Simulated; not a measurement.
Y2CN2O2:
Space group P-3m1 (No. 164); a = b = 3.708 Å, c = 8.180 Å, α = β = 90.00°, γ = 120.00°

| atom | site | symmetry | x | y | z |
|---|---|---|---|---|---|
| Y | 2d | 3m. | 0.6667 | 0.3333 | 0.3226 |
| C | 1a | -3m. | 0.0000 | 0.0000 | 0.0000 |
| N | 2c | 3m. | 0.0000 | 0.0000 | 0.1500 |
| O | 2d | 3m. | 0.3333 | 0.6667 | 0.3967 |

Relaxed at zero pressure with r²SCAN (plane waves, PAW).

**Question.** The volume is lowered by 6 % and shape and atoms relax at that volume. What pressure results, and how do the axes share the change?

**Answer.** 9.2 GPa; a -2.3 %, b -2.3 %, c -1.6 %; the energy rises by 23 meV/atom.

**Question.** The gap sampled on the k-mesh is 4.38 eV before. And after?

**Answer.** 4.47 eV.

**Question.** Give the new structure.

**Answer.** 
Space group P-3m1 (No. 164); a = 3.6240 Å, b = 3.6240 Å, c = 8.0488 Å, α = 90.00°, β = 90.00°, γ = 120.00°

```json
[
 {"atom": "Y", "site": "2d", "symmetry": "3m.", "x": "0.6667", "y": "0.3333", "z": "0.3209"},
 {"atom": "C", "site": "1a", "symmetry": "-3m.", "x": "0.0000", "y": "0.0000", "z": "0.0000"},
 {"atom": "N", "site": "2c", "symmetry": "3m.", "x": "0.0000", "y": "0.0000", "z": "0.1516"},
 {"atom": "O", "site": "2d", "symmetry": "3m.", "x": "0.3333", "y": "0.6667", "z": "0.3970"}
]
```

The phase is kept; no other phase was compared at this pressure.

The first step of the workflow began from a Materials Project structure, measured or hypothetical; the Crystallography Open Database copy checked does not list it. Whether it is the stable phase at ambient conditions was not checked. The r²SCAN relaxation kept the symmetry of its start; its stability against distortions is not shown here. No spin polarisation was allowed. Scalar-relativistic: spin–orbit coupling is off unless named, which matters more the heavier the elements.

Potentials: the later of the program's two PAW sets.
